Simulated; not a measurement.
A starting guess for Ca2BeN2:

```
CELL_PARAMETERS angstrom
     -1.80200     1.80200     6.31910
      1.80200    -1.80200     6.31910
      1.80200     1.80200    -6.31910
ATOMIC_POSITIONS crystal
  Ca 0.66286 0.66286 0.00000
  Ca 0.33714 0.33714 0.00000
  Be 0.00000 0.00000 0.00000
  N  0.85433 0.85433 0.00000
  N  0.14567 0.14567 0.00000
```

Problem. What pressure and largest force component does plane-wave PAW PBE find here?

Solution. -9.7 GPa and 3.14 eV/Å.

Problem. Cell and atoms are relaxed under the start's symmetry. What changes?

Solution. The volume shrinks by 10.8 % and the energy changes by -261 meV/atom; space group I4/mmm. Structure at the end of this first relaxation, on a 9×9×9 k-mesh:
```
CELL_PARAMETERS angstrom
     -1.78095     1.78095     5.77312
      1.78095    -1.78095     5.77312
      1.78095     1.78095    -5.77312
ATOMIC_POSITIONS crystal
  Ca 0.65554 0.65554 0.00000
  Ca 0.34446 0.34446 0.00000
  Be 0.00000 0.00000 0.00000
  N  0.86633 0.86633 0.00000
  N  0.13367 0.13367 0.00000
```

The start of the workflow was typed in or built on a structure type; neither database checked (COD, Materials Project) lists it. Its standing as an ambient phase is unchecked. The PBE relaxation kept the symmetry of its start; its stability against distortions is not shown here.

Potentials: the earlier of the program's two PAW sets.
